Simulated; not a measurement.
ZnF2 (rutile, space group No. 136) at seven volumes, PBEsol in a plane-wave PAW code, shape and atoms relaxed at each. One row is withheld.

```
V (Å³/atom)  P (GPa)  gap on the k-mesh (eV)
-----------  -------  ----------------------
10.559             ?                       ?
10.907          7.92                    3.50
11.255          3.60                    3.47
11.603          0.01                    3.45
11.951         -2.92                    3.46
12.299         -5.21                    3.43
12.647         -6.84                    3.42
```

Question: Fit the shown pressures and predict the withheld one.

Answer: P = (3/2)B₀(x^(7/2) − x^(5/2))[1 + (3/4)(B′ − 4)(x − 1)] with x = (V₀/V)^(2/3). Least squares on the six rows gives V₀ = 11.600 Å³/atom, B₀ = 106 GPa, B′ = 6.48. At V = 10.559, x = 1.0647 and P = 13.48 GPa. The run itself gave 13.07 GPa.

Question: Do the same for the gap.

Answer: A parabola in y = ln(V/V₀) gives E_g = 3.46 + (-0.5)y + (1)y² eV; at y = -0.0940 that is 3.52 eV. The run gave 3.54 eV.

Space group P4_2/mnm (rutile). The PBEsol relaxation kept the symmetry of its start.

Potentials: the later of the program's two PAW sets.
